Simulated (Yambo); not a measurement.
Yambo run on Ga3AlN4 (space group Pm, No. 6). The wavefunctions are norm-conserving PBE (stringent potentials; Quantum ESPRESSO, 114 Ry, no spin-orbit coupling) ones on a 2×4×2 mesh (43 occupied bands); a = 5.143 Å, b = 3.166 Å, c = 5.480 Å, α = 90.00°, β = 90.04°, γ = 90.00°.

Yambo input:

```
rim_cut
HF_and_locXC
RandQpts= 1000000
RandGvec= 1 Ry
EXXRLvcs= 114 Ry
VXCRLvcs= 456 Ry
% QPkrange
 1 | 1 | 43 | 44 |
 6 | 6 | 43 | 44 |
 8 | 8 | 43 | 44 |
 11 | 11 | 43 | 44 |
%
```

k points by index: 1 = Γ, 6 = (0, -0.5, -0.5), 8 = (-0.5, 0, -0.5), 11 = (-0.5, -0.5, 0).

Table of the .hf output:

```
#    K-point    Band    Eo [eV]    Ehf [eV]    Vxc [eV]    Vnlxc [eV]
#
    1    43    0.000000    -3.507088    -18.76453    -22.27162
    1    44    2.445337    6.812858    -13.95280    -9.585278
    6    43    -0.853199    -4.638165    -17.82097    -21.60594
    6    44    4.988802    9.799103    -11.89208    -7.081784
    8    43    -1.082825    -4.983591    -17.53672    -21.43749
    8    44    5.430158    10.49280    -13.55949    -8.496848
    11    43    -1.396278    -5.238967    -17.26014    -21.10283
    11    44    5.831438    10.93308    -12.97621    -7.874566
```
Exchange alone, without screening.

Geometry relaxed with PBEsol.

The structure is a Materials Project entry; no match was found in the copy of COD used, and its stability was not checked.
